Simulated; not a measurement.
Starting cell, hypothetical Ga (space group Fmmm):

```
CELL_PARAMETERS angstrom
      0.00000     2.53017     5.12954
      1.37132     0.00000     5.12954
      1.37132     2.53017     0.00000
ATOMIC_POSITIONS crystal
  Ga 0.87095 0.87095 0.12905
  Ga 0.12905 0.12905 0.87095
```

In this cell atom 1 (Ga, nearest neighbour Ga at 2.648 Å; its periodic images, 2.74 Å or more away, move with it) is moved by s along Cartesian [111], unit vector (0.577, 0.577, 0.577); all other atoms and the cell stay fixed.

Calculation: r2SCAN+rVV10 (plane waves to 500 eV, PAW, scalar-relativistic). k mesh 16×16×16 (Γ-centred), Fermi-Dirac smearing 0.05 eV. E stands for the smeared free energy. With partly filled bands, energies and forces of such displacements shift with the k mesh and the smearing. Ga was placed on the black-P prototype; in this space group it isn't among the measured cells at hand, so it is a hypothetical phase, unless it forms under other conditions. Ga was relaxed with its symmetry unable to fall. The relaxation of Ga began in Cmce and ended in this group. ΔE is measured from the undisplaced structure. The structure was relaxed on a denser mesh (20×20×20), so on this one a force of 0.013 eV/Å remains on each atom at s = 0, and the curve has a small slope there.

```json
[
 {"s (Å)": "-0.260", "ΔE (meV/cell)": "59.53"},
 {"s (Å)": "-0.208", "ΔE (meV/cell)": "38.29"},
 {"s (Å)": "-0.156", "ΔE (meV/cell)": "21.90"},
 {"s (Å)": "-0.104", "ΔE (meV/cell)": "withheld"},
 {"s (Å)": "-0.052", "ΔE (meV/cell)": "2.73"},
 {"s (Å)": "0.000", "ΔE (meV/cell)": "0.00"},
 {"s (Å)": "0.052", "ΔE (meV/cell)": "1.94"},
 {"s (Å)": "0.104", "ΔE (meV/cell)": "8.49"},
 {"s (Å)": "0.156", "ΔE (meV/cell)": "19.55"},
 {"s (Å)": "0.208", "ΔE (meV/cell)": "35.02"},
 {"s (Å)": "0.260", "ΔE (meV/cell)": "54.82"}
]
```

Q: Fit a polynomial form (powers 2, 3, 4) to the given rows and predict ΔE at s = -0.104.

A: Least squares on the 10 given rows: ΔE = (847.5)·s² + (-150.6)·s³ + (-21.58)·s⁴, in meV/cell with s in Å; root-mean-square residual 0.403 meV/cell. At -0.104 the fit gives 9.33 meV/cell; the calculation gives 10.08 meV/cell, so the interpolation is off by -0.75 (-7.4 %). The quadratic term alone would give 9.17 meV/cell. Most of the miss comes from the small slope at s = 0, which a form without a linear term can't follow; the cubic term takes up part of it and so is no measure of anharmonicity.

(A displaced cell: forces are minus the slopes of the energy, force constants its curvatures, and phonons follow from these.)
